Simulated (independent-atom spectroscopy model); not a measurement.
X-ray reflectivity of BN / ZrO₂ / Ti / Sc / SiO₂

Calculated: specular X-ray reflectivity by Parratt recursion with Névot-Croce roughness and Henke factors; no beam divergence or background; θ is the grazing angle of incidence, not 2θ. Photon energy 10000 eV; layers from the top.

```tsv
layer	density (g/cm³)	thickness (nm)	roughness of its top (nm)
BN	1.79	5.34	0.21
ZrO₂	5.56	4.44	0.54
Ti	3.87	54.4	0.46
Sc	2.55	16.2	0.33
SiO₂	2.2	substrate	0.24
```

(θ (°), log₁₀ R): (0.060, 0.00), (0.070, 0.00), (0.080, 0.00), (0.090, 0.00), (0.100, -0.01), (0.110, -0.01), (0.120, -0.01), (0.130, -0.01), (0.140, -0.01), (0.150, -0.01), (0.160, -0.01), (0.170, -0.02), (0.180, -0.02), (0.190, -0.03), (0.200, -0.04), (0.210, -0.06), (0.220, -0.13), (0.230, -0.33), (0.240, -0.42), (0.250, -0.69), (0.260, -0.71), (0.270, -0.77), (0.280, -1.07), (0.290, -1.16), (0.300, -1.07), (0.310, -1.21), (0.320, -1.54), (0.330, -1.63), (0.340, -1.51), (0.350, -1.56), (0.360, -1.78), (0.370, -2.05), (0.380, -2.06), (0.390, -1.95), (0.400, -1.92), (0.410, -2.02), (0.420, -2.24), (0.430, -2.40), (0.440, -2.24), (0.450, -2.07)

The reflectivity stays below one half from 0.23° on. Away from its ends the grid shows 4 minima deeper than 0.02 in log₁₀ R, and log₁₀ R is -2.1 at 0.45°.
